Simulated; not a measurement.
The cell whose phonons are given is a generated cell of Nb: the first start was made by placing the elements on the sites of a structure type, and the end was not matched to a known phase here, so it may be hypothetical. Known forms of Nb include space group No. 229.

Phonons of a relaxed structure of Nb by density-functional perturbation theory (low response-accuracy setting, no LO–TO term) at Γ and zone-boundary points with q components 0 or ½ of the primitive reciprocal vectors. Method: PBE (plane waves to 420 eV, PAW, scalar-relativistic). Γ-centred k-mesh 12×12×18, Fermi–Dirac smearing 0.05 eV. The values are rounded to 5 cm⁻¹; in metals and narrow-gap cells they move by 10 % and more with mesh and smearing.

```xyz
3
Lattice="4.8860 0.0000 0.0000 -2.4430 4.2314 0.0000 0.0000 0.0000 2.6819" Properties=species:S:1:pos:R:3 pbc="T T T"
Nb     0.0000     0.0000     0.0000
Nb     0.0000     2.8209     1.3409
Nb     2.4430     1.4105     1.3409
```

Space group P6/mmm (No. 191).

Are there soft modes? Where, and how strong?

It is dynamically unstable: imaginary modes at Γ (170i cm⁻¹), M (½, 0, 0) (140i cm⁻¹).

Give the phonon wavenumbers.


| q | wavenumbers (cm⁻¹; i marks imaginary) |
|---|---|
| Γ | 170i, 0 (×3), 75, 180 (×2), 190 (×2) |
| M (½, 0, 0) | 140i, 85i, 75, 80, 90, 140, 165, 170, 210 |
| A (0, 0, ½) | 35 (×2), 165 (×2), 195 (×2), 230, 235 (×2) |
| L (½, 0, ½) | 75, 90, 130, 165, 180, 185, 225 (×2), 230 |

The atoms are displaced along the most unstable mode at Γ (largest move 0.15 Å) and cell and atoms are relaxed. What results?

The pattern moves Nb by 1.00 (largest amplitude of each element, relative to the largest of all) and lowers the symmetry to P-3m1 (No. 164) in a cell of 3 atoms. On relaxation it does not go back: it reaches Im-3m (No. 229), bcc (W type), 0.20 eV/atom below the parent; volume -1.9 %.

Nb is taken in the cubic space group Im-3m (No. 229), the bcc (W type) structure, Pearson symbol cI2. Lattice parameters: a = 3.3096 Å, b = 3.3096 Å, c = 3.3096 Å, α = 90.00°, β = 90.00°, γ = 90.00°. Nb on 2a is coordinated by 8 Nb at 2.866 Å and 6 Nb at 3.310 Å. (Neighbours: up to the widest gap in distance over summed covalent radii, below 1.35, at either atom.)
(The calculation used a cell of 1 atom; values per cell refer to that cell.)

The atoms are displaced along the most unstable mode at M (½, 0, 0) (largest move 0.15 Å) and cell and atoms are relaxed. What results?

The pattern moves Nb by 1.00 (largest amplitude of each element, relative to the largest of all) and lowers the symmetry to Pmmn (No. 59) in a cell of 6 atoms. On relaxation it does not go back: it reaches Pmmn (No. 59), 0.12 eV/atom below the parent; volume -0.9 %.

Space group Pmmn, origin choice 1 (No. 59); a = 4.7531 Å, b = 8.3368 Å, c = 2.7726 Å, α = β = γ = 90.00°

```
atom  site  symmetry       x       y       z
----  ----  --------  ------  ------  ------
Nb      2a       mm2  0.0000  0.0000  0.9848
Nb      4e       m..  0.0000  0.3290  0.6430
```

No spin polarisation in the result.
